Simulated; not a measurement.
A generator proposed this cell of MnGePd.

```
CELL_PARAMETERS angstrom
4.57979 0.00000 0.00000
0.00000 1.67925 3.30269
0.00000 -1.67925 3.30269
ATOMIC_POSITIONS crystal
Mn 0.50000 0.43981 0.43981
Ge 0.50000 0.14887 0.14887
Pd 0.00000 0.78618 0.78618
```

The calculation used an electronic-structure code, DFT PBE, scalar-relativistic, plane waves, PAW. Cutoff 420 eV; k points 4×6×6 on the computed 3-atom cell (Γ-centred); Gaussian smearing, width 0.10 eV; collinear spin from starting moments 4.0 0.0 0.0 μB.

Energies over the elements count from the elements' standard structures at the same level, with no fitted energy shifts.

**Question.** What does a single point on this coarse mesh give?

**Answer.** The pressure is 17.5 GPa (the mean over three directions, positive in compression), the largest force is 5.64 eV/Å, and the energy is +1.04 eV/atom against the elements. The shortest distance is 1.92 Å.

**Question.** How much does it gain on relaxing, and where does it end?

**Answer.** Relaxing gains about 1.1 eV/atom (the start's value is from the coarse mesh, so the gain is rough) in 28 ionic steps and ends at −0.08 eV/atom on the finer mesh. The symmetry goes from Amm2 (No. 38) to P-6m2 (No. 187). The volume per atom shrinks by 11.4 %, from 16.9 to 15.0 Å³. The shortest distance goes from 1.92 Å (Mn–Ge) to 2.46 Å (Mn–Ge). Conventional cell: a = 4.260 Å, c = 2.866 Å. Mn is surrounded by 3 Ge at 2.46 Å, 6 Pd at 2.85 Å and 2 Mn at 2.87 Å; Ge is surrounded by 3 Mn at 2.46 Å, 6 Pd at 2.85 Å and 2 Ge at 2.87 Å; Pd is surrounded by 6 Ge at 2.85 Å, 6 Mn at 2.85 Å and 2 Pd at 2.87 Å.

The last run used collinear spin, a 12×12×16 mesh (in the run's order of axes) for its 3-atom cell and Gaussian smearing of 0.10 eV. The magnetic state reached may not be the lowest. The relaxation can't lower the symmetry of the start. Symmetry constrained the relaxation, so the result can be a saddle point.

Wall times with 3 atoms in the input, where recorded: PBE single point, 2.4 s; PBE cell relaxation (3 runs), 14 to 39 s each. They ran on 4 threads of Intel Xeon 6975P-C (Granite Rapids). Launch command: `dft run input.yaml --threads 4 --pin off --max-ram 8192MiB --backend cpu --events-out ev --progress --plain --runs-dir out`. This isn't a like-for-like benchmark. The hosts were shared with other jobs. The program was a development build.
